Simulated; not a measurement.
HfO2 (rutile)

```yaml
crystal:
  lattice:
    - [9.57782, 0.00000, 0.00000]
    - [4.78891, 4.78891, 0.00000]
    - [0.00000, 0.00000, 3.18580]
  atoms:
    - { symbol: Hf, position: [0.00000, 0.00000, 0.00000] }
    - { symbol: Hf, position: [0.50000, 0.00000, 0.00000] }
    - { symbol: Hf, position: [0.00000, 0.50000, 0.50000] }
    - { symbol: Hf, position: [0.50000, 0.50000, 0.50000] }
    - { symbol: O, position: [0.69511, 0.80489, 0.50000] }
    - { symbol: O, position: [0.19511, 0.80489, 0.50000] }
    - { symbol: O, position: [0.30489, 0.19511, 0.50000] }
    - { symbol: O, position: [0.80489, 0.19511, 0.50000] }
    - { symbol: O, position: [0.00000, 0.69511, 0.00000] }
    - { symbol: O, position: [0.50000, 0.69511, 0.00000] }
    - { symbol: O, position: [0.00000, 0.30489, 0.00000] }
    - { symbol: O, position: [0.50000, 0.30489, 0.00000] }
```

The atoms are displaced by Q × the pattern below (from a DFPT mode at M = (0.5, 0.5, 0.0), largest move 1; Q in Å), at fixed cell. It is one choice among 2 degenerate patterns. (q is in reciprocal vectors of the primitive cell; the cell shown is doubled to hold the pattern.)

```json
[
 {"atom": "O5", "x": "0.707", "y": "0.707", "z": "0.000"},
 {"atom": "O6", "x": "-0.707", "y": "-0.707", "z": "0.000"},
 {"atom": "O7", "x": "-0.707", "y": "-0.707", "z": "0.000"},
 {"atom": "O8", "x": "0.707", "y": "0.707", "z": "0.000"},
 {"atom": "O9", "x": "-0.623", "y": "0.623", "z": "0.000"},
 {"atom": "O10", "x": "0.623", "y": "-0.623", "z": "0.000"},
 {"atom": "O11", "x": "0.623", "y": "-0.623", "z": "0.000"},
 {"atom": "O12", "x": "-0.623", "y": "0.623", "z": "0.000"}
]
```

Atoms not listed stay in place.

Level of theory: LDA (plane waves to 420 eV, PAW, scalar-relativistic). k mesh 7×7×10 (Γ-centred), Fermi-Dirac smearing 0.05 eV. E stands for the smeared free energy. HfO2 is run without spin polarisation. HfO2 was relaxed with its symmetry unable to fall. Spin-orbit coupling is left out, though Hf is heavy. This structure of HfO2 comes from the Materials Project and wasn't matched to a measured cell, so whether it has been observed is unchecked; at ambient conditions HfO2 is monoclinic (space group No. 14), and its cubic fluorite phase (No. 225) is a high-temperature one. The zero of ΔE is the undisplaced structure.

```
Q (Å)   ΔE (meV/cell)
------  -------------
-0.180       withheld
-0.150            347
-0.120            221
-0.090            124
-0.060             55
-0.030             14
0.000               0
0.030              14
0.060              55
0.090             124
0.120             221
0.150             347
0.180        withheld
```

### Question
Fit an even polynomial form (powers 2, 4) to the given rows and predict ΔE at Q = -0.180.

### Answer
Least squares on the 11 given rows: ΔE = (15240)·Q² + (8115)·Q⁴, in meV/cell with Q in Å; root-mean-square residual 0.1 meV/cell. At -0.180 the fit gives 502 meV/cell; the calculation gives 502 meV/cell, the same to the digits shown. The quadratic term alone would give 494 meV/cell.

(A displaced cell: forces are minus the slopes of the energy, force constants its curvatures, and phonons follow from these.)
